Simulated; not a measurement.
A starting guess for AlRu:

```xyz
2
Lattice="3.0909 0.0000 0.0000 0.0000 3.0909 0.0000 0.0000 0.0000 3.0909" Properties=species:S:1:pos:R:3 pbc="T T T"
Al     0.0000     0.0000     0.0000
Ru     1.5454     1.5454     1.5454
```

Q: What pressure does PBEsol (plane waves, PAW) find here?

A: -19.4 GPa.

Q: Cell and atoms are relaxed under the start's symmetry. What changes?

A: The volume shrinks by 10.7 % and the energy changes by -106 meV/atom; space group Pm-3m. Structure at the end of this first relaxation, on a coarse k-mesh:
```xyz
2
Lattice="2.9765 0.0000 0.0000 0.0000 2.9765 0.0000 0.0000 0.0000 2.9765" Properties=species:S:1:pos:R:3 pbc="T T T"
Al     0.0000     0.0000     0.0000
Ru     1.4882     1.4882     1.4882
```

The cell was relaxed with PBEsol under the symmetry of its start. No spin polarisation was allowed.

Potentials: the later of the program's two PAW sets.
